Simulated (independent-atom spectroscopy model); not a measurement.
## Ion backscattering of B₄C

Material: B₄C, density 2.52 g/cm³ (nominal value). Simulated ion backscattering from a thin film (Rutherford cross sections with L'Ecuyer screening, mean atomic weights, no energy loss or resonances); ideal resolution, and atoms about as light as the ion give no peak.

Conditions: 1 MeV ⁴He ions, scattering angle 160°.

```
energy (keV)  assignment  relative intensity  kinematic factor  cross section (b/sr)
         221           B               100.0            0.2209                 0.104
         260           C                38.1            0.2604                 0.159
```

Question: How do the shares of the listed intensity compare with the atomic fractions?

Answer: B: 72.4 % of the intensity, 80.0 % of the atoms; C: 27.6 % of the intensity, 20.0 % of the atoms. The Rutherford cross section grows roughly as Z².
